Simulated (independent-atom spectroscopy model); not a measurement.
## X-ray reflectivity of CaF₂ / Pd / C / MoSe₂ / Si

Simulated: specular X-ray reflectivity by Parratt recursion with Névot-Croce roughness and Henke factors; no beam divergence or background; θ is the grazing angle of incidence, not 2θ. Photon energy 17479.3 eV; layers from the top.

| layer | density (g/cm³) | thickness (nm) | roughness of its top (nm) |
| --- | --- | --- | --- |
| CaF₂ | 2.72 | 1.63 | 0.54 |
| Pd | 10.76 | 4.14 | 0.54 |
| C | 2.03 | 17.4 | 0.17 |
| MoSe₂ | 6.58 | 1.87 | 0.24 |
| Si | 2.33 | substrate | 0.62 |

(θ (°), log₁₀ R): (0.070, -0.01), (0.090, -0.01), (0.110, -0.11), (0.130, -0.19), (0.150, -0.19), (0.170, -0.37), (0.190, -0.62), (0.210, -0.56), (0.230, -0.60), (0.250, -0.86), (0.270, -1.25), (0.290, -1.22), (0.310, -1.17), (0.330, -1.37), (0.350, -1.90), (0.370, -2.41), (0.390, -2.08), (0.410, -2.04), (0.430, -2.31), (0.450, -2.96), (0.470, -4.18), (0.490, -3.46), (0.510, -3.06), (0.530, -2.87), (0.550, -2.87), (0.570, -3.15), (0.590, -4.09), (0.610, -3.83), (0.630, -3.14), (0.650, -2.98), (0.670, -3.12), (0.690, -3.57), (0.710, -4.04), (0.730, -3.50), (0.750, -3.24), (0.770, -3.26), (0.790, -3.54), (0.810, -3.99), (0.830, -3.92), (0.850, -3.64), (0.870, -3.59), (0.890, -3.77), (0.910, -4.18), (0.930, -4.64), (0.950, -4.42), (0.970, -4.21), (0.990, -4.20), (1.010, -4.34), (1.030, -4.65), (1.050, -5.15)

The reflectivity stays below one half from 0.17° on. Away from its ends the grid shows 8 minima deeper than 0.02 in log₁₀ R, and log₁₀ R is -5.2 at 1.05°.
